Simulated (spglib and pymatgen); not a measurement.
Space group P-3m1 (No. 164); a = 3.125 Å, b = 3.125 Å, c = 4.473 Å, α = 90.00°, β = 90.00°, γ = 120.00°

```
atom  site  symmetry       x       y       z
----  ----  --------  ------  ------  ------
Ni      1a      -3m.  0.0000  0.0000  0.0000
H       2d       3m.  0.6667  0.3333  0.4409
O       2d       3m.  0.6667  0.3333  0.2249
```

### Question
Expand the sites to the full conventional cell.

### Answer
5 atoms, in fractional coordinates:

```csv
atom,x,y,z
Ni,0.0000,0.0000,0.0000
H,0.3333,0.6667,0.5591
H,0.6667,0.3333,0.4409
O,0.3333,0.6667,0.7751
O,0.6667,0.3333,0.2249
```

Coordinates from mp-27912 of the Materials Project (computed, not measured). By spglib and pymatgen, symprec 0.01 Å.
